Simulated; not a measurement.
CeRh:
```
CELL_PARAMETERS angstrom
      1.90732    -5.73977     0.00000
      1.90732     5.73977     0.00000
      0.00000     0.00000     3.94676
ATOMIC_POSITIONS crystal
  Ce 0.86391 0.13609 0.75000
  Ce 0.13609 0.86391 0.25000
  Rh 0.59719 0.40281 0.75000
  Rh 0.40281 0.59719 0.25000
```

Relaxed with r²SCAN. Special points in fractions of this cell's reciprocal vectors: Γ (0.000, 0.000, 0.000); Y (-0.500, 0.500, 0.000); C0 (-0.278, 0.722, 0.000); Σ0 (0.278, 0.278, 0.000); Z (0.000, 0.000, 0.500); A0 (0.278, 0.278, 0.500); E0 (-0.278, 0.722, 0.500); T (-0.500, 0.500, 0.500); S (0.000, 0.500, 0.000); R (0.000, 0.500, 0.500).

Question: List the band energies nearest the Fermi level at these points for r²SCAN in a plane-wave PAW code.

Answer: In eV from the Fermi level; about four levels below and three above (degenerate sets whole), none deeper than 8.9 eV; points with the same levels are listed once.

```csv
k,below,above
Γ,-2.43 -1.96 -1.77 -1.48,0.04 0.31 0.34
Y,-1.91 -1.81 -1.79 -0.45,0.06 0.29 0.34
C0,-1.76 -0.69 -0.57 -0.11,0.04 0.28 0.37
Z,-2.26 -2.26 -1.03 -1.03,0.14 0.14 0.32 0.32
A0,-1.94 -1.94 -1.55 -1.55,0.25 0.25 0.33 0.33
T,-2.00 -2.00 -0.12 -0.12,0.32 0.32 0.34 0.34
S,-1.98 -1.70 -1.17 -0.72,0.01 0.03 0.34
R,-1.90 -1.90 -1.44 -1.44,0.29 0.29 0.33 0.33
```

Space group Cmcm. The workflow started from a Materials Project entry (that database holds measured and hypothetical structures alike); the Crystallography Open Database copy checked does not list it. Its standing as an ambient phase is unchecked. The cell was relaxed with r²SCAN under the symmetry of its start; its stability against distortions is not shown here. The workflow began spin-polarised and lost its moments. The 4f shell is in the valence. No Hubbard U is applied. Spin–orbit coupling is left out wherever it is not named.

Potentials: the later of the program's two PAW sets.
